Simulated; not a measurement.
Hf2F2N:
```
CELL_PARAMETERS angstrom
      3.26581     0.00000     0.00000
     -1.63291     2.82828     0.00000
      0.00000     0.00000    36.00000
ATOMIC_POSITIONS crystal
  F  0.33333 0.66667 0.43097
  Hf 0.66667 0.33333 0.46822
  N  0.00000 0.00000 0.50000
  Hf 0.33333 0.66667 0.53178
  F  0.66667 0.33333 0.56903
```
The layer is periodic in x and y and isolated along z.

Relaxed with PBE. Special points in fractions of this cell's reciprocal vectors: Γ (0.000, 0.000, 0.000); M (0.500, 0.000, 0.000); K (0.333, 0.333, 0.000).

List the band energies nearest the Fermi level at these points for PBE (plane waves, PAW).

In eV from the Fermi level; about four levels below and three above (degenerate sets whole), none deeper than 8.9 eV; points with the same levels are listed once.

```tsv
k	below	above
Γ	-5.80 -5.80 -0.54 -0.54 -0.08	0.50 0.87 2.22
M	-6.66 -5.90 -5.85 -3.00	1.74 2.21 2.58
K	-5.98 -0.19 -0.08 -0.08	2.39 3.17 3.17
```

Space group P-3m1 (M2XT2 MXene (fcc sites)-type). The layer was typed in or built on a layer type; whether it exists free-standing was not checked. The PBE relaxation kept the symmetry of its start; its stability against distortions is not shown here. The workflow began spin-polarised and lost its moments. Spin–orbit coupling is left out wherever it is not named.

Potentials: the later of the program's two PAW sets.
